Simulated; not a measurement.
B6P:
```
B6P
1.0
    2.98983     1.72618     3.94324
   -2.98983     1.72618     3.94324
    0.00000    -3.45236     3.94324
B P
12 2
Direct
  0.18390   0.71751   0.18390
  0.81610   0.28249   0.81610
  0.18390   0.18390   0.71751
  0.81610   0.81610   0.28249
  0.71751   0.18390   0.18390
  0.28249   0.81610   0.81610
  0.01277   0.32656   0.01277
  0.98723   0.67344   0.98723
  0.01277   0.01277   0.32656
  0.98723   0.98723   0.67344
  0.32656   0.01277   0.01277
  0.67344   0.98723   0.98723
  0.40515   0.40515   0.40515
  0.59485   0.59485   0.59485
```

Relaxed with r²SCAN.

Q: Give charges and volumes of the independent atoms from Bader basins, r²SCAN (plane waves, PAW).

A: 

```json
[
 {"atom": "B1", "Bader charge (e)": "+0.13", "Bader volume (Å³)": "6.6"},
 {"atom": "B7", "Bader charge (e)": "+0.13", "Bader volume (Å³)": "7.8"},
 {"atom": "P13", "Bader charge (e)": "-0.79", "Bader volume (Å³)": "17.9"}
]
```

Space group R-3m. The first step of the workflow began from a Materials Project structure, measured or hypothetical; the Crystallography Open Database copy checked does not list it. Whether it is the stable phase at ambient conditions was not checked. The r²SCAN relaxation kept the symmetry of its start; whether a distortion lowers the energy is not shown.

Potentials: the later of the program's two PAW sets.
